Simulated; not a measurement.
SrZn$_{2}$As$_{2}$ in space group P-3m1 (No. 164; Sr on 1a, Zn on 2d, As on 2d) at seven volumes, DFT-r²SCAN with PAW potentials, shape and atoms relaxed at each. One row is withheld.

```json
[
 {"V (Å³/atom)": "20.353", "P (GPa)": "?", "gap on the k-mesh (eV)": "?"},
 {"V (Å³/atom)": "21.024", "P (GPa)": "4.35", "gap on the k-mesh (eV)": "0.88"},
 {"V (Å³/atom)": "21.695", "P (GPa)": "2.00", "gap on the k-mesh (eV)": "0.80"},
 {"V (Å³/atom)": "22.366", "P (GPa)": "0.00", "gap on the k-mesh (eV)": "0.72"},
 {"V (Å³/atom)": "23.037", "P (GPa)": "-1.71", "gap on the k-mesh (eV)": "0.65"},
 {"V (Å³/atom)": "23.708", "P (GPa)": "-3.16", "gap on the k-mesh (eV)": "0.59"},
 {"V (Å³/atom)": "24.379", "P (GPa)": "-4.40", "gap on the k-mesh (eV)": "0.52"}
]
```

Q: Fit the shown pressures and predict the withheld one.

A: Third-order Birch–Murnaghan: P = (3/2)B₀(x^(7/2) − x^(5/2))[1 + (3/4)(B′ − 4)(x − 1)] with x = (V₀/V)^(2/3). Least squares on the six rows gives V₀ = 22.365 Å³/atom, B₀ = 61.50 GPa, B′ = 4.34. At V = 20.353, x = 1.0649 and P = 7.12 GPa. The run itself gave 7.12 GPa.

Q: Do the same for the gap.

A: A parabola in y = ln(V/V₀) gives E_g = 0.72 + (-2.5)y + (1)y² eV; at y = -0.0943 that is 0.97 eV. The run gave 0.93 eV.

The workflow started from a Materials Project entry (that database holds measured and hypothetical structures alike); the Crystallography Open Database copy checked does not list it. Whether it is the stable phase at ambient conditions was not checked. The cell was relaxed with r²SCAN under the symmetry of its start; whether a distortion lowers the energy is not shown. Scalar-relativistic: spin–orbit coupling is off unless named, which matters more the heavier the elements.

Potentials: the later of the program's two PAW sets.
